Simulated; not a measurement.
With the unnamed program at the PBE level (PAW), Hf in the bcc (W type) structure (Im-3m) relaxes to a = 3.544 Å.

Electronic character: metallic (no gap).

The bulk modulus is 101 GPa. The relaxed-ion elastic constants in GPa are C11 = 70.8, C12 = 115, C44 = 52.6.

This is a known high-temperature phase of the composition, computed here at zero pressure and temperature. The cell was relaxed with PBE under the symmetry of its start. At this level the phase is mechanically unstable. No spin polarisation was allowed. As this level gives no gap, shear constants depend on the k-mesh and smearing (Fermi–Dirac, 0.1 eV here). On the denser mesh and wider smearing of the elastic run this cell carries a stress of 0.4 GPa. Spin–orbit coupling is left out wherever it is not named.

Potentials: the later of the program's two PAW sets.
